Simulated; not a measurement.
TiS2 in space group Fd-3m (No. 227; Ti on 16c, S on 32e) at seven volumes, the unnamed program at the PBEsol level (PAW), atoms relaxed at each in a fixed cubic cell. One row is withheld.

```csv
V (Å³/atom),P (GPa)
16.876,6.24
17.432,3.79
17.988,1.72
18.545,0.00
19.101,-1.45
19.657,?
20.214,-3.63
```

Fit the shown pressures and predict the withheld one.

P = (3/2)B₀(x^(7/2) − x^(5/2))[1 + (3/4)(B′ − 4)(x − 1)] with x = (V₀/V)^(2/3). Least squares on the six rows gives V₀ = 18.544 Å³/atom, B₀ = 52.3 GPa, B′ = 5.01. At V = 19.657, x = 0.9619 and P = -2.63 GPa. The run itself gave -2.65 GPa.

The first step of the workflow began from a Materials Project structure, measured or hypothetical; the Crystallography Open Database copy checked does not list it. It is not the phase usual at ambient conditions (space group No. 164). The cell was relaxed with PBEsol under the symmetry of its start; whether a distortion lowers the energy is not shown. No spin polarisation was allowed.

Potentials: the later of the program's two PAW sets.
